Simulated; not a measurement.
# SrMg: what symmetry allows forces and stress to be

```
Sr Mg
1.0
     0.00000    3.49951    3.49951
     3.49951    0.00000    3.49951
     3.49951    3.49951    0.00000
Sr Mg
1 1
Direct
  0.53215 0.46785 0.53215
  0.00000 0.00000 0.00000
```

Theory: DFT PBEsol, scalar-relativistic, plane waves, PAW.

Settings: cutoff 420 eV, Γ-centred mesh 10×10×10 on the computed 2-atom cell, Gaussian smearing of 0.10 eV; no spin polarisation.

This distorted cell has space group I4mm, with 8 operations.

Without a calculation: in which directions can each atom feel a force?

A force must be left unchanged by every operation that keeps its atom in place, so it lies in the space that those operations leave fixed. Atoms that the group maps onto each other feel forces of one size.
| atom | site symmetry | operations at the site | equivalent to atom | allowed force (Cartesian) |
| --- | --- | --- | --- | --- |
| Sr1 | 4mm | 8 | 1 | along (0.00, 1.00, 0.00) |
| Mg2 | 4mm | 8 | 2 | along (0.00, 1.00, 0.00) |

That leaves 2 independent force components of 6, tied by 1 condition that the forces sum to zero, so 1 remains. A relaxation in this cell that keeps the symmetry moves the atoms in these directions alone.

And the stress tensor?

It must be invariant under the point group, which leaves 2 independent components: yz, xz, xy vanish; xx = zz.

Do the computed values obey this?

Yes. Forces (eV/Å):
```
Sr1  0.000 -0.432  0.000
Mg2  0.000  0.432  0.000
```

Stress (GPa, compression positive, xx yy zz yz xz xy): -0.65 0.16 -0.65 0.00 0.00 0.00. The program imposes the same operations on density, forces and stress, so this confirms the analysis and is no independent test of the calculation.

Time and hardware: the PBEsol single point behind this (2 atoms in its input) took 6.1 s (wall time) on one thread (processor not recorded). The command was `dft run input.yaml --threads 1 --pin off --max-ram 1331MiB --backend cpu --events-out ev --progress --plain --runs-dir out`. The program was a development build.
